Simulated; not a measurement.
The cell whose phonons are given is a generated cell of Ti: the first start was made by placing the elements on the sites of a structure type, and the end was not matched to a known phase here, so it may be hypothetical. Known forms of Ti include space group No. 194.

Phonons of a relaxed structure of Ti by density-functional perturbation theory (low response-accuracy setting, no LO–TO term) at Γ and zone-boundary points with q components 0 or ½ of the primitive reciprocal vectors. All values below come from r2SCAN (plane waves to 500 eV, PAW, scalar-relativistic). Γ-centred k-mesh 20×20×20, Fermi–Dirac smearing 0.05 eV. The values are rounded to 5 cm⁻¹; in metals and narrow-gap cells they move by 10 % and more with mesh and smearing.

```xyz
1
Lattice="0.0000 2.0556 2.0556 2.0556 0.0000 2.0556 2.0556 2.0556 0.0000" Properties=species:S:1:pos:R:3 pbc="T T T"
Ti     0.0000     0.0000     0.0000
```

Space group Fm-3m (No. 225), fcc (Cu type).

**Question.** Are there soft modes? Where, and how strong?

**Answer.** No instability shows at these points (nothing beyond 15i cm⁻¹, the threshold used here). Other wavevectors were not sampled, so this does not prove stability.

**Question.** Give the phonon wavenumbers.

**Answer.** 
```json
[
 {"q": "Γ", "wavenumbers (cm⁻¹; i marks imaginary)": "0 (×3)"},
 {"q": "L (½, 0, 0)", "wavenumbers (cm⁻¹; i marks imaginary)": "105 (×2), 145"},
 {"q": "X (½, ½, 0)", "wavenumbers (cm⁻¹; i marks imaginary)": "185 (×2), 220"}
]
```

No spin polarisation in the result.
